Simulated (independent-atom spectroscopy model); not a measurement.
**X-ray reflectivity of Ag / GaAs**

Simulated: specular X-ray reflectivity by Parratt recursion with Névot-Croce roughness and Henke factors; no beam divergence or background; θ is the grazing angle of incidence, not 2θ. Photon energy 17479.3 eV; layers from the top.

| layer | density (g/cm³) | thickness (nm) | roughness of its top (nm) |
| --- | --- | --- | --- |
| Ag | 9.57 | 28.4 | 0.43 |
| GaAs | 5.32 | substrate | 0.61 |

(θ (°), log₁₀ R): (0.070, -0.01), (0.090, -0.01), (0.110, -0.01), (0.130, -0.02), (0.150, -0.03), (0.170, -0.04), (0.190, -0.13), (0.210, -0.76), (0.230, -1.13), (0.250, -1.28), (0.270, -1.38), (0.290, -2.13), (0.310, -1.65), (0.330, -2.02), (0.350, -2.45), (0.370, -2.05), (0.390, -2.39), (0.410, -2.85), (0.430, -2.42), (0.450, -2.62), (0.470, -3.21), (0.490, -2.80), (0.510, -2.82), (0.530, -3.38), (0.550, -3.22), (0.570, -3.05), (0.590, -3.43), (0.610, -3.66), (0.630, -3.33), (0.650, -3.49), (0.670, -3.96), (0.690, -3.69), (0.710, -3.63), (0.730, -4.02), (0.750, -4.09), (0.770, -3.86), (0.790, -4.05), (0.810, -4.41), (0.830, -4.17), (0.850, -4.16), (0.870, -4.51), (0.890, -4.54), (0.910, -4.37), (0.930, -4.55), (0.950, -4.83), (0.970, -4.66), (0.990, -4.66), (1.010, -4.95), (1.030, -4.99), (1.050, -4.86)

The reflectivity stays below one half from 0.21° on. Away from its ends the grid shows 12 minima deeper than 0.02 in log₁₀ R, and log₁₀ R is -4.9 at 1.05°. Above the critical angle this step would barely resolve the fastest fringes.
